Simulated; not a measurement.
Values for one crystal, relaxed and computed with DFT-PBEsol with PAW potentials; other levels are named.

| Quantity | Value |
|---|---|
| Volume per atom | 10.34 Å³ |
| Band gap | 1.24 eV (indirect) |
| Hole effective mass, band 3 of 3 at the edge | 0.37 along [100], 0.23 along [110], 0.20 along [111] (mₑ) |
| Hole effective mass, band 2 of 3 at the edge | 0.59 along [100], 0.59 along [110], 1.6 along [111] (mₑ) |
| Largest static χ(2) component | 24 pm/V |
| Electron effective mass | 0.22, 0.22, 0.67 mₑ (principal values) |
| Hole effective mass, band 1 of 3 at the edge | 0.59 along [100], 15 along [110], 1.6 along [111] (mₑ) |

Q: Pick the material that matches.
A. SiC, zinc blende
B. SiO2, Pbcn (Si on 4c, O on 8d)
C. SiO2, P4_32_12 (Si on 4a, O on 8b)
D. SiO2, P3_221 (Si on 3a, O on 6c)

A: A, SiC, zinc blende

Space group F-43m (zinc blende). The cell was relaxed with PBEsol under the symmetry of its start.

Potentials: the earlier of the program's two PAW sets. The files were generated under PBE; for other functionals the program regenerates the frozen cores, and for LDA and PBEsol the local potential too.
